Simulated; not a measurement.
Mo$_{2}$H$_{2}$NO$_{2}$:
```xyz
7
Lattice="2.7989 0.0000 0.0000 -1.3995 2.4239 0.0000 0.0000 0.0000 42.0000" Properties=species:S:1:pos:R:3 pbc="T T F"
H      0.0000     1.6160    17.1443
O      0.0000     1.6160    18.1113
Mo     1.3995     0.8080    19.5474
N      0.0000     0.0000    21.0000
Mo     0.0000     1.6160    22.4526
O      1.3995     0.8080    23.8887
H      1.3995     0.8080    24.8557
```
The layer is periodic in x and y and isolated along z.

In-plane strain on the r²SCAN+D4-relaxed layer, atoms relaxed; the unnamed program at the r²SCAN+D4 level (PAW). Strained cells keep their symmetry and size, so buckling under compression is not allowed; words on stability below refer to the unstrained layer.

```csv
strain x / y (%),ΔE (meV/atom),tension xx (N/m),tension yy (N/m),thickness (Å),work function (eV)
-4 / -4,49.2,-22.70,-22.70,7.82,2.40
-2 / -2,11.5,-9.99,-9.99,7.77,2.26
-1 / 0,1.1,-3.56,-1.06,7.73,2.19
0 / 0,0.0,-0.04,-0.04,7.71,2.17
1 / 0,?,?,?,?,?
2 / 2,9.4,7.28,7.28,7.64,2.09
4 / 4,?,?,?,?,?
```

Problem. Complete the blanks.

Solution. 
- 1 / 0, ΔE (meV/atom): 0.9
- 1 / 0, tension xx (N/m): 2.93
- 1 / 0, tension yy (N/m): 1.07
- 1 / 0, thickness (Å): 7.70
- 1 / 0, work function (eV): 2.14
- 4 / 4, ΔE (meV/atom): 34.6
- 4 / 4, tension xx (N/m): 12.67
- 4 / 4, tension yy (N/m): 12.67
- 4 / 4, thickness (Å): 7.56
- 4 / 4, work function (eV): 2.04

Space group P-3m1 (M2XT2 MXene (fcc sites)-type). The layer was typed in or built on a layer type; whether it exists free-standing was not checked. The r²SCAN+D4 relaxation kept the symmetry of its start; its stability against distortions is not shown here. The workflow began spin-polarised and lost its moments. No Hubbard U is applied.

Potentials: the later of the program's two PAW sets.
